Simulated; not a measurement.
MgO in space group Pm-3n (No. 223; Mg on 6c, O on 6d) at seven volumes, PBEsol in a plane-wave PAW code, scaled uniformly. One row is withheld.

| V (Å³/atom) | P (GPa) | gap on the k-mesh (eV) |
|---|---|---|
| 13.249 | 11.03 | 3.02 |
| 13.685 | 6.78 | 2.96 |
| 14.122 | ? | ? |
| 14.559 | 0.00 | 2.84 |
| 14.996 | -2.70 | 2.78 |
| 15.433 | -5.02 | 2.71 |
| 15.869 | -7.02 | 2.65 |

Task: Fit the shown pressures and predict the withheld one.

Result: P = (3/2)B₀(x^(7/2) − x^(5/2))[1 + (3/4)(B′ − 4)(x − 1)] with x = (V₀/V)^(2/3). Least squares on the six rows gives V₀ = 14.559 Å³/atom, B₀ = 96.8 GPa, B′ = 4.01. At V = 14.122, x = 1.0205 and P = 3.14 GPa. The run itself gave 3.13 GPa.

Task: Do the same for the gap.

Result: A parabola in y = ln(V/V₀) gives E_g = 2.84 + (-2.1)y + (-2)y² eV; at y = -0.0305 that is 2.90 eV. The run gave 2.90 eV.

The first step of the workflow began from a Materials Project structure, measured or hypothetical; the Crystallography Open Database copy checked does not list it. It is not the phase usual at ambient conditions (space group No. 225). The cell was relaxed with PBEsol under the symmetry of its start; phonons on a q-mesh show no instability.

Potentials: the later of the program's two PAW sets.
